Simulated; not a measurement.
SnO₂:
```cif
data_O4Sn2
_chemical_formula_sum 'Sn2 O4'
_space_group_name_H-M_alt 'P 1'
_space_group_IT_number 1
_cell_length_a 4.76854
_cell_length_b 4.76854
_cell_length_c 3.21139
_cell_angle_alpha 90.000
_cell_angle_beta 90.000
_cell_angle_gamma 90.000
loop_
_space_group_symop_operation_xyz
  'x, y, z'
loop_
_atom_site_label
_atom_site_type_symbol
_atom_site_fract_x
_atom_site_fract_y
_atom_site_fract_z
_atom_site_occupancy
Sn1 Sn 0.00000 0.00000 0.00000 1
Sn2 Sn 0.50000 0.50000 0.50000 1
O1 O 0.80630 0.80630 0.50000 1
O2 O 0.19370 0.19370 0.50000 1
O3 O 0.30630 0.69370 0.00000 1
O4 O 0.69370 0.30630 0.00000 1
```

Relaxed with PBEsol.

### Question
Decompose the optical modes at the zone centre into irreducible representations, and say which are infrared and Raman allowed.

### Answer
Point group 4/mmm: Γ_opt = A1g + A2g + A2u + B1g + 2B1u + B2g + Eg + 3Eu. Infrared: A2u, Eu. Raman: A1g, B1g, B2g, Eg.

### Question
Assign frequencies (DFPT, PBEsol in a plane-wave PAW code; without the LO–TO term).

### Answer
B1g 104, B1u 143, Eu 220, Eu 271, A2g 342, A2u 448, Eg 454, B1u 545, Eu 575, A1g 607, B2g 732 cm⁻¹.

Subscripts of B labels follow the axes of the standard setting.

Space group P4_2/mnm (rutile). The cell was relaxed with PBEsol under the symmetry of its start; phonons on a q-mesh show no instability. Scalar-relativistic: spin–orbit coupling is off unless named, which matters more the heavier the elements.

Potentials: the earlier of the program's two PAW sets. The files were generated under PBE; for other functionals the program regenerates the frozen cores, and for LDA and PBEsol the local potential too.
